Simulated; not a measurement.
**Question.** WN in space group P-6m2 (No. 187; N on 1a, W on 1d) is relaxed with LDA (plane waves, PAW). What lattice parameters of the conventional cell result?

**Answer.** a = 2.826 Å, c = 2.859 Å.

**Question.** Is it a metal or does it have a gap at this level?

**Answer.** No gap at this level.

The workflow started from an entry of the Crystallography Open Database (COD), which files this formula under 2 space groups. Whether it is the stable phase at ambient conditions was not checked. The cell was relaxed with LDA under the symmetry of its start; of distortions, only those at the zone centre were tested. No spin polarisation was allowed. With an odd number of electrons in the cell and no spin polarisation, the count alone makes it a metal. Scalar-relativistic: spin–orbit coupling is off unless named, which matters more the heavier the elements.

Potentials: the later of the program's two PAW sets.
